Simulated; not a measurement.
Al₄C₃:
```cif
data_C9Al12
_chemical_formula_sum 'Al12 C9'
_space_group_name_H-M_alt 'R-3m :H'
_space_group_IT_number 166
_space_group_name_Hall '-R 3 2"'
_cell_length_a 3.33811
_cell_length_b 3.33811
_cell_length_c 24.97936
_cell_angle_alpha 90.000
_cell_angle_beta 90.000
_cell_angle_gamma 120.000
loop_
_atom_site_label
_atom_site_type_symbol
_atom_site_symmetry_multiplicity
_atom_site_Wyckoff_symbol
_atom_site_fract_x
_atom_site_fract_y
_atom_site_fract_z
_atom_site_occupancy
Al1 Al 6 c 0.00000 0.00000 0.12993 1
Al2 Al 6 c 0.00000 0.00000 0.29348 1
C1 C 6 c 0.00000 0.00000 0.21666 1
C2 C 3 a 0.00000 0.00000 0.00000 1
```
(The calculation used a cell of 7 atoms; values per cell refer to that cell.)

Relaxed at zero pressure with PBEsol (plane waves, PAW).

Q: The volume is raised by 9 % and shape and atoms relax at that volume. What pressure results, and how do the axes share the change?

A: -12.0 GPa; a 2.8 %, b 2.8 %, c 3.1 %; the energy rises by 42 meV/atom.

Q: The gap sampled on the k-mesh is 1.25 eV before. And after?

A: 1.28 eV.

Q: Give the new structure.

A: 
Space group R-3m, hexagonal axes (No. 166); a = b = 3.433 Å, c = 25.746 Å, α = β = 90.00°, γ = 120.00°

| atom | site | symmetry | x | y | z |
|---|---|---|---|---|---|
| Al | 6c | 3m | 0.0000 | 0.0000 | 0.1300 |
| Al | 6c | 3m | 0.0000 | 0.0000 | 0.2933 |
| C | 6c | 3m | 0.0000 | 0.0000 | 0.2167 |
| C | 3a | -3m | 0.0000 | 0.0000 | 0.0000 |

The phase is kept; no other phase was compared at this pressure.

The workflow started from a Materials Project entry (that database holds measured and hypothetical structures alike); the Crystallography Open Database files this formula in space group No. 166, but the cells were not matched. Its standing as an ambient phase is unchecked. The cell was relaxed with PBEsol under the symmetry of its start; its stability against distortions is not shown here.

Potentials: the later of the program's two PAW sets.
